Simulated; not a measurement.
## TlI: course of a relaxation

Level of theory: DFT PBE, scalar-relativistic, plane waves, PAW. Settings: 420 eV cutoff, 6×6×4 k-mesh, Gaussian smearing of 0.02 eV, no spin polarisation.

What was changed: biaxial strain in the a-b plane, c and atoms relaxed: +4.5 %.

Spin–orbit coupling is left out, which can shift energies with elements as heavy as these.

Command:

```bash
dft run input.yaml --threads 1 --pin off --max-ram 1331MiB --backend cpu --events-out ev --progress --plain --runs-dir out
```

Input:

```yaml
crystal:
  lattice:
    - [3.7218605469, 3.7218605469, 0.0]
    - [-3.7218605469, 3.7218605469, 0.0]
    - [0.0, 0.0, 6.930852272]
  atoms:
    - { symbol: Tl, position: [0.0, 0.0, 0.0] }
    - { symbol: Tl, position: [0.5, 0.5, 0.5] }
    - { symbol: I, position: [0.5, 0.5, 0.0] }
    - { symbol: I, position: [0.0, 0.0, 0.5] }
basis:
  ecutwfc: 420
kpoints:
  mp_grid: { grid: [6, 6, 4] }
hamiltonian:
  xc: pbe
scf:
  occupations: { method: gaussian, width: 0.02 }
output:
  forces: true
  stress: true
  eigenvalues: true
relax:
  adjacent_minimum: "off"
  f_tol: 0.008
  max_steps: 40
  cell: { stress_tol: 0.015, fix: [a, b, gamma] }
```

F is the free energy. Steps run on the plane waves of an earlier cell, but the last one, and at times one on the way, on a freshly chosen basis, so a repeated geometry can differ a little in energy. The held parts of the cell keep their stress, so P needn't end at zero.

Steps:

```
step F − F(1) (eV) largest force component (eV/Å) V (Å³/atom) P (GPa)
   1         0.0000                           0.000       48.004    -0.47
   2        -0.0046                           0.000       48.379    -0.60
   3        -0.0064                           0.000       48.784    -0.72
   4        -0.0064                           0.000       48.835    -0.73
   5        -0.0067                           0.000       48.835    -0.73
```

Relaxed structure:

```cif
data_structure
_symmetry_space_group_name_H-M 'P 1'
_symmetry_Int_Tables_number 1
_cell_length_a 5.2635
_cell_length_b 5.2635
_cell_length_c 7.0509
_cell_angle_alpha 90.000
_cell_angle_beta 90.000
_cell_angle_gamma 90.000
_cell_volume 195.34
loop_
_atom_site_label
_atom_site_type_symbol
_atom_site_fract_x
_atom_site_fract_y
_atom_site_fract_z
_atom_site_occupancy
Tl1 Tl 0.00000 0.00000 0.00000 1
Tl2 Tl 0.50000 0.50000 0.50000 1
I1 I 0.50000 0.50000 0.00000 1
I2 I 0.00000 0.00000 0.50000 1
```

The structure is tetragonal, space group I4/mmm (No. 139). The conventional cell has a = 5.264 Å, b = 5.264 Å, c = 7.051 Å, α = 90.00°, β = 90.00°, γ = 90.00°. Around Tl (site symmetry 4/mmm) lie 6 I at 3.53 to 3.72 Å. Around I (site symmetry 4/mmm) lie 6 Tl at 3.53 to 3.72 Å.

The run converged. The run took of the order of 60 core-seconds.